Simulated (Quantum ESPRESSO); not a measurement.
H4NF, space group P6₃mc (No. 186):

```xyz
12
Lattice="4.4077 0.0000 0.0000 -2.2038 3.8172 0.0000 0.0000 0.0000 7.1363" Properties=species:S:1:pos:R:3 pbc="T T T"
H      2.2038     0.2891     6.5873
H      0.8515     2.0532     3.0192
H      3.0553     1.7640     6.5873
H      0.0000     3.5280     3.0192
H      1.3523     1.7640     6.5873
H     -0.8515     2.0532     3.0192
H      0.0000     2.5448     1.6316
H      2.2038     1.2724     5.1997
N      0.0000     2.5448     2.6741
N      2.2038     1.2724     6.2422
F      0.0000     2.5448     7.0795
F      2.2038     1.2724     3.5113
```
The cell was made here from a computed Materials Project entry: F11 and its equivalents moved by 0.04 Å along (0.00, 0.00, -1.00), space group kept. The parent is H4NF in P6₃mc; whether this form has been observed was not checked. Stability against distortions was not tested.

```csv
site,Wyckoff letter,site symmetry
H1,c,m
H2,b,3m
N,b,3m
F,b,3m
```

Cores are frozen. Against all-electron runs on small test molecules, this scheme's |Vzz| missed by −3 to +1 % on H, under 1 % on N, −6 to +4 % (−29 % in KF) on F.

**Question.** Where does symmetry force the field gradient to vanish or to be axial, and what does the PAW reconstruction of the field gradient on a scalar-relativistic PBE ground state (a modified build of Quantum ESPRESSO, JTH datasets) give?

**Answer.** 
```json
[
 {"site": "H1", "by symmetry": "η is free", "Vzz (a.u.)": "0.247", "η_Q": "0.00"},
 {"site": "H2", "by symmetry": "axial, η = 0 (an axis of order 3 or more)", "Vzz (a.u.)": "0.251", "η_Q": "0.00"},
 {"site": "N", "by symmetry": "axial, η = 0 (an axis of order 3 or more)", "Vzz (a.u.)": "0.029", "η_Q": "0.00"},
 {"site": "F", "by symmetry": "axial, η = 0 (an axis of order 3 or more)", "Vzz (a.u.)": "-0.035", "η_Q": "0.00"}
]
```
